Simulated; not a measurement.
LiSn in space group P2/m (No. 10; Li on 2n, Sn on 2m, Li on 1e, Sn on 1a) under volume change, DFT-PBEsol with PAW potentials, shape and atoms relaxed at each volume.

| V (Å³/atom) | E − E(relaxed) (meV/atom) | P (GPa) |
|---|---|---|
| 18.209 | 21.6 | 4.20 |
| 18.809 | 9.1 | 2.58 |
| 19.409 | 2.2 | 1.19 |
| 20.009 | 0.0 | 0.00 |
| 20.610 | ___ | ___ |
| 21.210 | ___ | ___ |
| 21.810 | 15.9 | -2.64 |

### Question
Some entries are withheld; supply them.

### Answer

- 21.210, E − E(relaxed) (meV/atom): 7.4
- 21.210, P (GPa): -1.88
- 20.610, E − E(relaxed) (meV/atom): 2.0
- 20.610, P (GPa): -1.02

### Question
What does a third-order Birch–Murnaghan fit give for V₀, B₀ and B′?

### Answer
V₀ = 20.01 Å³/atom, B₀ = 36.6 GPa, B′ = 4.1.

The workflow started from an entry of the Crystallography Open Database (COD). Whether it is the stable phase at ambient conditions was not checked. The cell was relaxed with PBEsol under the symmetry of its start; whether a distortion lowers the energy is not shown. Spin–orbit coupling is left out wherever it is not named.

Potentials: the later of the program's two PAW sets.
